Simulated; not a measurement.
CdSiP₂:
```cif
data_Cd4P8Si4
_chemical_formula_sum 'Cd4 Si4 P8'
_space_group_name_H-M_alt 'I-42d'
_space_group_IT_number 122
_space_group_name_Hall 'I -4 2bw'
_cell_length_a 5.64411
_cell_length_b 5.64411
_cell_length_c 10.49973
_cell_angle_alpha 90.000
_cell_angle_beta 90.000
_cell_angle_gamma 90.000
loop_
_atom_site_label
_atom_site_type_symbol
_atom_site_symmetry_multiplicity
_atom_site_Wyckoff_symbol
_atom_site_fract_x
_atom_site_fract_y
_atom_site_fract_z
_atom_site_occupancy
Cd1 Cd 4 a 0.00000 0.00000 0.00000 1
Si1 Si 4 b 0.00000 0.00000 0.50000 1
P1 P 8 d 0.25000 0.20732 0.37500 1
```
(The calculation used a cell of 8 atoms; values per cell refer to that cell.)

Relaxed at zero pressure with DFT-PBEsol with PAW potentials.

Problem. The volume is raised by 3 % and shape and atoms relax at that volume. What pressure results, and how do the axes share the change?

Solution. -2.3 GPa; a 0.9 %, b 0.9 %, c 1.1 %; the energy rises by 5 meV/atom.

Problem. The gap sampled on the k-mesh is 1.24 eV before. And after?

Solution. 1.31 eV.

Problem. Give the new structure.

Solution. 
Space group I-42d (No. 122); a = b = 5.696 Å, c = 10.619 Å, α = β = γ = 90.00°

| atom | site | symmetry | x | y | z |
|---|---|---|---|---|---|
| Cd | 4a | -4.. | 0.0000 | 0.0000 | 0.0000 |
| Si | 4b | -4.. | 0.0000 | 0.0000 | 0.5000 |
| P | 8d | .2. | 0.2500 | 0.2068 | 0.3750 |

The phase is kept; no other phase was compared at this pressure.

The PBEsol relaxation kept the symmetry of its start. Scalar-relativistic: spin–orbit coupling is off unless named, which matters more the heavier the elements.

Potentials: the later of the program's two PAW sets.
